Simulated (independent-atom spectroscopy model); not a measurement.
Calculated: specular X-ray reflectivity by Parratt recursion with Névot-Croce roughness and Henke factors; no beam divergence or background; θ is the grazing angle of incidence, not 2θ. Photon energy 17479.3 eV (λ = 0.7093 Å).

Q: A film of C lies on GaN (density 6.15 g/cm³, roughness 0.39 nm). What thickness, density and surface roughness give this curve?

```
θ (°)  log₁₀ R
  0.1    -0.01
 0.15    -0.15
  0.2    -1.51
 0.25    -1.83
  0.3    -2.30
 0.35    -3.06
  0.4    -3.59
 0.45    -3.28
  0.5    -3.30
 0.55    -3.64
  0.6    -4.36
 0.65    -4.59
  0.7    -4.22
 0.75    -4.23
  0.8    -4.56
 0.85    -5.30
  0.9    -5.36
 0.95    -4.99
    1    -5.01
 1.05    -5.36
  1.1    -6.14
 1.15    -6.06
  1.2    -5.71
 1.25    -5.75
  1.3    -6.14
 1.35    -6.95
  1.4    -6.75
 1.45    -6.43
  1.5    -6.50
 1.55    -6.92
  1.6    -7.78
 1.65    -7.47
  1.7    -7.18
 1.75    -7.28
  1.8    -7.74
 1.85    -8.65
  1.9    -8.23
 1.95    -7.97
    2    -8.10
 2.05    -8.60
```

A: The curve was made with thickness 8.23 nm, density 1.88 g/cm³ and roughness 0.38 nm. In a fit the fringe spacing fixes the thickness, the fringe contrast the density (the film is lighter than the substrate, whose critical angle can dominate), and the decay at high angle the roughness. Three successive clear minima on this grid, from 1.35° to 1.85°, give λ/(2Δsin θ) ≈ 8.1 nm without a refraction correction.
